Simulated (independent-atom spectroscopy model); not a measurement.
# X-ray reflectivity of ZrN / Cu / Sc / Si

Model calculation of the specular X-ray reflectivity by Parratt recursion with Névot-Croce roughness and Henke factors; no beam divergence or background; θ is the grazing angle of incidence, not 2θ. Photon energy 8047.8 eV; layers from the top.

| layer | density (g/cm³) | thickness (nm) | roughness of its top (nm) |
| --- | --- | --- | --- |
| ZrN | 6.71 | 18.9 | 0.16 |
| Cu | 8.26 | 12 | 0.97 |
| Sc | 2.66 | 48.5 | 0.64 |
| Si | 2.33 | substrate | 0.15 |

(θ (°), log₁₀ R): (0.060, -0.01), (0.070, -0.01), (0.080, -0.01), (0.090, -0.01), (0.100, -0.01), (0.110, -0.01), (0.120, -0.02), (0.130, -0.02), (0.140, -0.02), (0.150, -0.02), (0.160, -0.02), (0.170, -0.02), (0.180, -0.03), (0.190, -0.03), (0.200, -0.03), (0.210, -0.03), (0.220, -0.03), (0.230, -0.04), (0.240, -0.04), (0.250, -0.04), (0.260, -0.05), (0.270, -0.05), (0.280, -0.05), (0.290, -0.06), (0.300, -0.07), (0.310, -0.08), (0.320, -0.09), (0.330, -0.10), (0.340, -0.13), (0.350, -0.16), (0.360, -0.24), (0.370, -0.42), (0.380, -0.96), (0.390, -1.61), (0.400, -0.77), (0.410, -0.57), (0.420, -0.54), (0.430, -0.62), (0.440, -0.81), (0.450, -1.16), (0.460, -1.81), (0.470, -2.40), (0.480, -1.74), (0.490, -1.40), (0.500, -1.26), (0.510, -1.23), (0.520, -1.30), (0.530, -1.47), (0.540, -1.73), (0.550, -2.08), (0.560, -2.34), (0.570, -2.19), (0.580, -1.91), (0.590, -1.71), (0.600, -1.59), (0.610, -1.55), (0.620, -1.58), (0.630, -1.67), (0.640, -1.82), (0.650, -2.03)

The reflectivity stays below one half from 0.37° on. Away from its ends the grid shows 3 minima deeper than 0.02 in log₁₀ R, and log₁₀ R is -2.0 at 0.65°.
